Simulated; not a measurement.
Question: Net moment from PBE minus that from r²SCAN (μB/atom), each on its own relaxed cell (plane waves, PAW; no spin–orbit coupling, no Hubbard U), over 67 phases of the class «magnetic crystals»: what sign and size do you expect?

Answer: Mean -0.13 μB/atom, median -0.06 μB/atom, mean absolute 0.13 μB/atom; eight in ten lie between -0.33 and 0.00 μB/atom, and at most two of the 67 lie above zero by more than rounding.

Some cases that may be named, with their rank among the 67 from the lowest: V, diamond -1.25 μB/atom (rank 1); Ti, diamond -0.49 μB/atom (rank 3); Ni, diamond -0.04 μB/atom (rank 40); AlNi3, Cu3Au type -0.04 μB/atom (rank 42); CrO2, rutile 0.00 μB/atom (rank 58); MnCuAs, P4/nmm (Mn on 2c, Cu on 2b, As on 2c) 0.00 μB/atom (rank 65). Ranks among values of 0.00 mean nothing. In an antiferromagnet such as MnCuAs the net moment is zero by symmetry with both functionals, though the local moments differ (Mn: 3.57 μB with PBE, 4.26 μB with r²SCAN).

The phases are those computed here (hypothetical ones such as diamond-type V, Ti and Ni among them), not a balanced benchmark, and neither functional is the truth. Pairs that end in unlike spin orders or unlike minima (c/a over 6 % apart, 30 % for weakly bound crystals), magnets with 4f shells, solids of gases and phases set aside for tests are left out.

The moments are those of the spin orders computed, without U.

Spin orders computed, not proven ground states: V, diamond with PBE ferromagnetic; V, diamond with r²SCAN ferromagnetic; Ti, diamond with PBE ferromagnetic; Ti, diamond with r²SCAN ferromagnetic; Ni, diamond with PBE ferromagnetic; Ni, diamond with r²SCAN ferromagnetic; AlNi3, Cu3Au type with PBE ferromagnetic; AlNi3, Cu3Au type with r²SCAN ferromagnetic; CrO2, rutile with PBE ferromagnetic; CrO2, rutile with r²SCAN ferromagnetic; MnCuAs, P4/nmm (Mn on 2c, Cu on 2b, As on 2c) with PBE antiferromagnetic; MnCuAs, P4/nmm (Mn on 2c, Cu on 2b, As on 2c) with r²SCAN antiferromagnetic. Typed or built starts, not in the databases checked: V, diamond; Ti, diamond; Ni, diamond. Not the usual ambient phase: V, diamond; Ti, diamond; Ni, diamond. Standing as an ambient phase not checked: MnCuAs, P4/nmm (Mn on 2c, Cu on 2b, As on 2c). All cells were relaxed under the symmetry of their starts (and spin orders); stability against distortions was not tested throughout. Cells of antiferromagnets are given as chemical subcells. No Hubbard U is applied. Scalar-relativistic: spin–orbit coupling is off unless named, which matters more the heavier the elements.

Potentials: the later of the program's two PAW sets.

The program is a plane-wave DFT code.
